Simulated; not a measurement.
With DFT-PBEsol with PAW potentials, Eu in the bcc (W type) structure (Im-3m) relaxes to a = 4.234 Å.

Electronic character: metallic (no gap). The magnetic state found is ferromagnetic.

Its a lies far below tabulated measurements, well past the usual miss of PBEsol for metals. A change of valence doesn't explain this: the moment of about 7 μB is that of the half-filled 4f shell of divalent Eu, the metal's usual state.

The PBEsol relaxation kept the symmetry of its start. The final state is ferromagnetic, chosen from 3 collinear starts compared on coarse meshes (ties went to the first, and starts can fall back to one state), not a proven ground state. Textbook magnetic order: helical. The volume lies over 15 % below that of the usual cell of this phase: another minimum, or an error of the functional. Caveat: open 4f shells can settle in a state that is not the lowest. No Hubbard U is applied. Scalar-relativistic: spin–orbit coupling is off unless named, which matters more the heavier the elements.

Potentials: the later of the program's two PAW sets.
